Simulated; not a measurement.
Consider the following.

Pd:
```
CELL_PARAMETERS angstrom
      2.74937     0.00000     0.00000
     -1.37469     2.38103     0.00000
      0.00000     0.00000     4.59298
ATOMIC_POSITIONS crystal
  Pd 0.66667 0.33333 0.75000
  Pd 0.33333 0.66667 0.25000
```
The run started spin-polarised and ended ferromagnetic.

This is the r²SCAN-relaxed structure. Cartesian axes are those of the cell as given.

**Question.** All from plane-wave PAW r²SCAN, unless another level is named. Estimate the Hill bulk and shear moduli.

**Answer.** 180 and 47.5 GPa.

**Question.** Predict the elastic constants (relaxed ions, GPa).

**Answer.** C11 = 265, C12 = 152, C13 = 129, C33 = 271, C44 = 32.2.

Space group P6_3/mmc (hcp (Mg type)). The workflow started from a Materials Project entry (that database holds measured and hypothetical structures alike); the Crystallography Open Database copy checked does not list it. It is not the phase usual at ambient conditions (space group No. 225). Symmetry was held in the r²SCAN relaxation; whether a distortion lowers the energy is not shown. Spin order of the final state: ferromagnetic, the only order run, not a proven ground state. Other orbital occupations within this spin state were not tried. As this level gives no gap, shear constants depend on the k-mesh and smearing (Fermi–Dirac, 0.1 eV here). On the denser mesh and wider smearing of the elastic run this cell carries a stress of 0.4 GPa.

Potentials: the later of the program's two PAW sets.
